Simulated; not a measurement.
In PBEsol in a plane-wave PAW code, SiMo₂N in the hexagonal phase (P6_3/mmc; Si on 2d, Mo on 4f, N on 2a) relaxes to a = 2.958 Å, c = 12.877 Å. N has 6 nearest neighbours from 2.13 Å (octahedral). Against the elements it lies at -259 meV/atom, with no fitted shifts.

Electronic character: metallic (no gap). The magnetic state found is non-magnetic (starting moments vanished).

The start of the workflow was typed in or built on a structure type; neither database checked (COD, Materials Project) lists it. Its standing as an ambient phase is unchecked. The cell was relaxed with PBEsol under the symmetry of its start; whether a distortion lowers the energy is not shown. The workflow began spin-polarised and lost its moments. The references are the lowest solids computed at this level, not always the standard phases (solids in place of the gases). Spin–orbit coupling is left out wherever it is not named.

Potentials: the earlier of the program's two PAW sets. The files were generated under PBE; for other functionals the program regenerates the frozen cores, and for LDA and PBEsol the local potential too.
